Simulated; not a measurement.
A plane-wave DFT run (scalar-relativistic PAW potentials unless the input names others): input and command.

```yaml
crystal:
  lattice:
    - [4.6088103764, 0.0, 0.0]
    - [0.0, 4.6762031252, 0.0]
    - [0.0, 0.0, 4.6088103764]
  atoms:
    - { symbol: Li, position: [0.5, 0.5, 0.5] }
    - { symbol: In, position: [0.5, 0.0, 0.0] }
    - { symbol: In, position: [0.0, 0.5, 0.0] }
    - { symbol: In, position: [0.0, 0.0, 0.5] }
basis:
  ecutwfc: 420
kpoints:
  mp_grid: { grid: [8, 8, 8] }
  KSPACING: 400
hamiltonian:
  xc: pbe
scf:
  occupations: { method: gaussian, width: 0.1 }
  max_iter: 50
output:
  forces: true
  eigenvalues: true
  stress: true
```

```bash
dft run input.yaml --threads 1 --pin off --max-ram 1331MiB --backend cpu --events-out ev --progress --plain --runs-dir out
```

Problem. Will this input run?

Solution. The program refuses it, because of a keyword of another program (kpoints.KSPACING: not typed → 400). Without that key it is accepted.

Abridged log:
```
Error: YAML parse error: error: line 15 column 3: unknown field `KSPACING`, expected one of mp_grid, list, band_path, initial_grid, further_shifts
  --> <input>:15:3
   |
13 | kpoints:
14 |   mp_grid: { grid: [8, 8, 8] }
15 |   KSPACING: 400
   |   ^ unknown field `KSPACING`, expected one of mp_grid, list, band_path, initial_grid, further_shifts
16 | hamiltonian:
17 |   xc: pbe
   |
```